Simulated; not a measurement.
CoH3: what changed settings do

The reference input for the program (plane-wave DFT with PAW):

```yaml
crystal:
  lattice:
    - [2.611335, 0.0, 0.0]
    - [0.0, 2.611335, 0.0]
    - [0.0, 0.0, 2.611335]
  atoms:
    - { symbol: Co, position: [0.0, 0.0, 0.0], spin: 3.0 }
    - { symbol: H, position: [0.0, 0.5, 0.5] }
    - { symbol: H, position: [0.5, 0.0, 0.5] }
    - { symbol: H, position: [0.5, 0.5, 0.0] }
basis:
  ecutwfc: 420
kpoints:
  mp_grid: { grid: [6, 6, 6] }
hamiltonian:
  xc: pbe
scf:
  occupations: { method: gaussian, width: 0.1 }
  lower_state_search: "off"
output:
  forces: true
  stress: true
  eigenvalues: true
  populations: true
magnetization:
  spin_polarized: true
```

Command:

```bash
dft run input.yaml --threads 1 --pin off --max-ram 1331MiB --backend cpu --events-out ev --progress --plain --runs-dir out
```

The run converges in 13 SCF iterations on 20 irreducible k-points: pressure 0.22 GPa, no gap, cell moment 0.00 μB. It warns that the starting moments were lost.

Settings here are deliberately varied, not converged. Each trial's input is given as a difference from the reference's; energies are extrapolated to zero smearing where there is one, and pressure is positive in compression. Charged cells sit in a uniform background, and their pressures hang on that convention.

Trial 1:

```diff
 crystal:
   atoms:
-    - { symbol: Co, position: [0.0, 0.0, 0.0], spin: 3.0 }
+    - { symbol: Co, position: [0.0, 0.0, 0.0] }
 hamiltonian:
+  dispersion: d3bj
 scf:
-  lower_state_search: "off"
 output:
-  populations: true
-magnetization:
-  spin_polarized: true
```

What does the program give?

The run converges in 6 SCF iterations on 20 irreducible k-points: pressure -6.22 GPa, no gap.

Trial 2 (origin moved):

```diff
 crystal:
   atoms:
-    - { symbol: Co, position: [0.0, 0.0, 0.0], spin: 3.0 }
-    - { symbol: H, position: [0.0, 0.5, 0.5] }
-    - { symbol: H, position: [0.5, 0.0, 0.5] }
-    - { symbol: H, position: [0.5, 0.5, 0.0] }
+    - { symbol: Co, position: [0.051, 0.562, 0.739] }
+    - { symbol: H, position: [0.051, 1.062, 1.239] }
+    - { symbol: H, position: [0.551, 0.562, 1.239] }
+    - { symbol: H, position: [0.551, 1.062, 0.739] }
 scf:
-  lower_state_search: "off"
+  lower_state_search: standard
 output:
-  populations: true
-magnetization:
-  spin_polarized: true
```

What does the program give?

The run converges in 6 SCF iterations on 20 irreducible k-points: the reference's energy to 0.01 meV per atom, pressure 0.22 GPa, no gap.

Trial 3:

```diff
 crystal:
   atoms:
-    - { symbol: Co, position: [0.0, 0.0, 0.0], spin: 3.0 }
+    - { symbol: Co, position: [0.0, 0.0, 0.0] }
 basis:
-  ecutwfc: 420
+  ecutwfc: 330
 scf:
-  lower_state_search: "off"
 output:
-  populations: true
-magnetization:
-  spin_polarized: true
```

How does this run end?

The run converges in 6 SCF iterations on 20 irreducible k-points: energy 46.9 meV per atom above the reference, pressure -0.51 GPa, no gap. It warns that the cutoff lies under the recommended one, 420 eV for these potentials.

Trial 4:

```diff
 crystal:
   atoms:
-    - { symbol: Co, position: [0.0, 0.0, 0.0], spin: 3.0 }
+    - { symbol: Co, position: [0.0, 0.0, 0.0] }
+total_charge: -1
 kpoints:
-  mp_grid: { grid: [6, 6, 6] }
+  mp_grid: { grid: [5, 5, 1] }
 scf:
-  occupations: { method: gaussian, width: 0.1 }
-  lower_state_search: "off"
+  occupations: { method: methfessel_paxton, width: 0.08 }
+  n_extra_bands: 8
 output:
-  populations: true
-magnetization:
-  spin_polarized: true
```

How does this run end?

The run converges in 9 SCF iterations on 6 irreducible k-points: pressure -27.00 GPa (with the neutralising background of the charged cell), no gap. It warns that the mesh lowers the symmetry.

Trial 5:

```diff
 crystal:
   atoms:
-    - { symbol: Co, position: [0.0, 0.0, 0.0], spin: 3.0 }
+    - { symbol: Co, position: [0.0, 0.0, 0.0] }
 basis:
-  ecutwfc: 420
+  ecutwfc: 360
 kpoints:
-  mp_grid: { grid: [6, 6, 6] }
+  mp_grid: { grid: [4, 4, 4] }
 scf:
-  lower_state_search: "off"
+  mixing: { algorithm: broyden, beta: 0.43, ndim: 1, preconditioner: none }
+  eigensolver: { kind: davidson }
+  max_iter: 50
 output:
-  populations: true
-magnetization:
-  spin_polarized: true
```

How does this run end?

The run converges in 9 SCF iterations on 10 irreducible k-points: energy 43.2 meV per atom above the reference, pressure 2.14 GPa, no gap. It warns that the cutoff lies under the recommended one, 420 eV for these potentials.

Trial 6:

```diff
 crystal:
   atoms:
-    - { symbol: Co, position: [0.0, 0.0, 0.0], spin: 3.0 }
+    - { symbol: Co, position: [0.0, 0.0, 0.0] }
 scf:
-  occupations: { method: gaussian, width: 0.1 }
-  lower_state_search: "off"
+  occupations: { method: cold, width: 0.029 }
 output:
-  populations: true
-magnetization:
-  spin_polarized: true
```

How does this run end?

The run converges in 6 SCF iterations on 20 irreducible k-points: energy 0.21 meV per atom above the reference, pressure 0.22 GPa, no gap.

Trial 7 (volume scaled):

```diff
 crystal:
   lattice:
-    - [2.611335, 0.0, 0.0]
-    - [0.0, 2.611335, 0.0]
-    - [0.0, 0.0, 2.611335]
+    - [2.878928346, 0.0, 0.0]
+    - [0.0, 2.878928346, 0.0]
+    - [0.0, 0.0, 2.878928346]
   atoms:
-    - { symbol: Co, position: [0.0, 0.0, 0.0], spin: 3.0 }
+    - { symbol: Co, position: [0.0, 0.0, 0.0] }
 basis:
-  ecutwfc: 420
+  ecutwfc: "11 Ha"
 kpoints:
-  mp_grid: { grid: [6, 6, 6] }
+  mp_grid: { grid: [4, 5, 2] }
 scf:
-  lower_state_search: "off"
+  lower_state_search: standard
+  mixing: { algorithm: anderson, preconditioner: none }
+  initial_density: { chi_scale: 0, normalization: atom }
+  max_iter: 30
+  convergence: { dr2_threshold: "1e-9 eV" }
 output:
-  populations: true
-magnetization:
-  spin_polarized: true
```

How does this run end?

The run converges in 9 SCF iterations on 18 irreducible k-points: energy 399 meV per atom above the reference, pressure -29.28 GPa, no gap. It warns that the cutoff lies under the recommended one, 420 eV for these potentials; that the SCF threshold is loose for the stress; that the mesh lowers the symmetry.

Trial 8:

```diff
 crystal:
   atoms:
-    - { symbol: Co, position: [0.0, 0.0, 0.0], spin: 3.0 }
+    - { symbol: Co, position: [0.0, 0.0, 0.0] }
+  symmetry: { detect: true }
 kpoints:
-  mp_grid: { grid: [6, 6, 6] }
+  mp_grid: { grid: [6, 2, 1], shift: [0.25, 0.25, 0.25] }
 scf:
-  occupations: { method: gaussian, width: 0.1 }
-  lower_state_search: "off"
+  occupations: { method: tetrahedron_uncorrected }
 output:
-  populations: true
-magnetization:
-  spin_polarized: true
```

What happens?

The run converges in 7 SCF iterations on 12 irreducible k-points: energy 46.1 meV per atom below the reference, pressure -3.88 GPa, gap on the sampled k-points 0.54 eV (the reference is a metal, so it comes from the sampling or the changed settings). It warns that the printed bands weren't solved further after the SCF; that the mesh lowers the symmetry.

Trial 9:

```diff
 crystal:
   atoms:
-    - { symbol: Co, position: [0.0, 0.0, 0.0], spin: 3.0 }
+    - { symbol: Co, position: [0.0, 0.0, 0.0] }
 basis:
-  ecutwfc: 420
+  ecutwfc: 0
 scf:
-  lower_state_search: "off"
+  n_extra_bands: 30
+  max_iter: 97
 output:
-  populations: true
-magnetization:
-  spin_polarized: true
```

What does the program give?

The program refuses the input:

```text
Error: invalid value for `basis.ecutwfc`: must be finite and > 0; got 0 eV
```

Next try, with these keys changed back:

```diff
 basis:
-  ecutwfc: 0
+  ecutwfc: 420
```

The run converges in 6 SCF iterations on 20 irreducible k-points: the reference's energy to 0.01 meV per atom, pressure 0.22 GPa, no gap.

Trial 10:

```diff
 crystal:
   atoms:
-    - { symbol: Co, position: [0.0, 0.0, 0.0], spin: 3.0 }
+    - { symbol: Co, position: [0.0, 0.0, 0.0] }
 scf:
-  occupations: { method: gaussian, width: 0.1 }
-  lower_state_search: "off"
+  occupations: { method: cold, width: 0.0054 }
 output:
-  populations: true
-magnetization:
-  spin_polarized: true
```

What happens?

The run converges in 6 SCF iterations on 20 irreducible k-points: energy 0.23 meV per atom above the reference, pressure 0.22 GPa, no gap.

Trial 11 (origin moved):

```diff
 crystal:
   atoms:
-    - { symbol: Co, position: [0.0, 0.0, 0.0], spin: 3.0 }
-    - { symbol: H, position: [0.0, 0.5, 0.5] }
-    - { symbol: H, position: [0.5, 0.0, 0.5] }
-    - { symbol: H, position: [0.5, 0.5, 0.0] }
+    - { symbol: Co, position: [0.518, 0.142, 0.45] }
+    - { symbol: H, position: [0.518, 0.642, 0.95] }
+    - { symbol: H, position: [1.018, 0.142, 0.95] }
+    - { symbol: H, position: [1.018, 0.642, 0.45] }
 basis:
+  ecutrho_ratio: 8
 kpoints:
-  mp_grid: { grid: [6, 6, 6] }
+  mp_grid: { grid: [4, 4, 4] }
 scf:
-  lower_state_search: "off"
 output:
-  populations: true
-magnetization:
-  spin_polarized: true
```

How does this run end?

The run converges in 6 SCF iterations on 10 irreducible k-points: energy 32.7 meV per atom above the reference, pressure 2.03 GPa, no gap.

Trial 12:

```diff
 crystal:
   atoms:
-    - { symbol: Co, position: [0.0, 0.0, 0.0], spin: 3.0 }
+    - { symbol: Co, position: [0.0, 0.0, 0.0] }
 basis:
-  ecutwfc: 420
+  ecutwfc: 350
 hamiltonian:
-  xc: pbe
+  xc: pw92
 scf:
-  lower_state_search: "off"
 output:
-  populations: true
-magnetization:
-  spin_polarized: true
```

What does the program give?

The run converges in 6 SCF iterations on 20 irreducible k-points: pressure -11.31 GPa, no gap. It warns that the cutoff lies under the recommended one, 420 eV for these potentials.

Timing: 13 of the runs behind this (inputs of 4 atoms) took 2 to 6.7 s of wall time each (median 2.6 s), on one thread (processor not recorded). For example: PBE+D3(BJ) single point, 2 s; PBE single point (11 runs), 2.3 to 6.7 s each. Each time covers all that its run computed. The program was a development build.
